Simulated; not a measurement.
TiBr$_{2}$:
```cif
data_Br2Ti
_chemical_formula_sum 'Br2 Ti1'
_space_group_name_H-M_alt 'P-3m1'
_space_group_IT_number 164
_space_group_name_Hall '-P 3 2"'
_cell_length_a 3.50243
_cell_length_b 3.50243
_cell_length_c 7.62697
_cell_angle_alpha 90.000
_cell_angle_beta 90.000
_cell_angle_gamma 120.000
loop_
_atom_site_label
_atom_site_type_symbol
_atom_site_symmetry_multiplicity
_atom_site_Wyckoff_symbol
_atom_site_fract_x
_atom_site_fract_y
_atom_site_fract_z
_atom_site_occupancy
Br1 Br 2 d 0.33333 0.66667 0.22163 1
Ti1 Ti 1 a 0.00000 0.00000 0.00000 1
```

Relaxed at zero pressure with PBE in a plane-wave PAW code.

### Question
The volume is raised by 3 % and shape and atoms relax at that volume. What pressure results, and how do the axes share the change?

### Answer
-0.1 GPa; a 0.0 %, b 0.0 %, c 2.9 %; the energy rises by 0 meV/atom.

### Question
Give the new structure.

### Answer

Space group P-3m1 (No. 164); a = b = 3.5038 Å, c = 7.8497 Å, α = β = 90.00°, γ = 120.00°

```
atom  site  symmetry       x       y       z
----  ----  --------  ------  ------  ------
Br      2d       3m.  0.3333  0.6667  0.2153
Ti      1a      -3m.  0.0000  0.0000  0.0000
```

The phase is kept; no other phase was compared at this pressure.

The workflow started from an entry of the Crystallography Open Database (COD). Its standing as an ambient phase is unchecked. Symmetry was held in the PBE relaxation; whether a distortion lowers the energy is not shown. The run is not spin-polarised. A crystal of weakly bound layers computed without a dispersion correction: the cell and the soft elastic constants depend strongly on that.

Potentials: the later of the program's two PAW sets.
